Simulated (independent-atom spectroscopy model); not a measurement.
**X-ray reflectivity of Sn / SiC / Al₂O₃**

Calculated: specular X-ray reflectivity by Parratt recursion with Névot-Croce roughness and Henke factors; no beam divergence or background; θ is the grazing angle of incidence, not 2θ. Photon energy 17479.3 eV; layers from the top.

```tsv
layer	density (g/cm³)	thickness (nm)	roughness of its top (nm)
Sn	6.78	24.3	0.46
SiC	2.87	8.23	0.2
Al₂O₃	3.95	substrate	0.97
```

```
θ (°)  log₁₀ R
 0.06    -0.01
 0.07    -0.01
 0.08    -0.01
 0.09    -0.02
  0.1    -0.02
 0.11    -0.02
 0.12    -0.03
 0.13    -0.04
 0.14    -0.05
 0.15    -0.08
 0.16    -0.17
 0.17    -0.54
 0.18    -1.59
 0.19    -0.91
  0.2    -0.88
 0.21    -1.16
 0.22    -1.73
 0.23    -2.13
 0.24    -1.79
 0.25    -1.64
 0.26    -1.65
 0.27    -1.77
 0.28    -2.01
 0.29    -2.38
  0.3    -2.74
 0.31    -2.51
 0.32    -2.22
 0.33    -2.10
 0.34    -2.14
 0.35    -2.34
 0.36    -2.79
 0.37    -3.54
 0.38    -3.07
 0.39    -2.64
  0.4    -2.49
 0.41    -2.51
 0.42    -2.68
 0.43    -3.03
 0.44    -3.60
 0.45    -3.69
 0.46    -3.25
 0.47    -3.01
 0.48    -2.93
 0.49    -2.97
  0.5    -3.12
 0.51    -3.40
 0.52    -3.86
 0.53    -4.13
 0.54    -3.71
 0.55    -3.39
```

The reflectivity stays below one half from 0.17° on. Away from its ends the grid shows 6 minima deeper than 0.02 in log₁₀ R, and log₁₀ R is -3.4 at 0.55°.
